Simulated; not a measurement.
Bi2Te3:
```
CELL_PARAMETERS angstrom
      2.19348     1.26641    10.09364
     -2.19348     1.26641    10.09364
      0.00000    -2.53281    10.09364
ATOMIC_POSITIONS crystal
  Bi 0.59984 0.59984 0.59984
  Bi 0.40016 0.40016 0.40016
  Te 0.79071 0.79071 0.79071
  Te 0.20929 0.20929 0.20929
  Te 0.00000 0.00000 0.00000
```

Relaxed with PBE+D3(BJ). Special points in fractions of this cell's reciprocal vectors: Γ (0.000, 0.000, 0.000); T (0.500, 0.500, 0.500); H2 (0.823, 0.177, 0.500); H0 (0.500, -0.177, 0.177); L (0.500, 0.000, 0.000); S0 (0.339, -0.339, 0.000); S2 (0.661, 0.000, 0.339); F (0.500, 0.000, 0.500).

List the band energies nearest the valence-band maximum at these points for the unnamed program at the PBE+D3(BJ) level (PAW).

In eV from the valence-band maximum; about four levels below and three above (degenerate sets whole), none deeper than 8.9 eV; points with the same levels are listed once.

| k | below | above |
|---|---|---|
| Γ | -1.75 -1.75 -0.90 -0.90 0.00 | 0.26 0.62 0.62 |
| T | -1.45 -1.45 -1.20 -1.20 -0.44 | 0.83 1.13 1.13 |
| H2 | -2.56 -1.97 -0.96 -0.76 | 1.23 1.46 2.56 |
| L | -2.96 -2.43 -0.93 -0.50 | 0.57 1.05 2.78 |
| S0 | -2.99 -1.62 -1.39 -0.63 | 1.10 2.03 2.08 |
| F | -2.02 -1.82 -1.59 -0.93 | 0.88 1.53 2.08 |

Space group R-3m. Symmetry was held in the PBE+D3(BJ) relaxation. Scalar-relativistic: spin–orbit coupling is off unless named, which matters more the heavier the elements.

Potentials: the later of the program's two PAW sets.
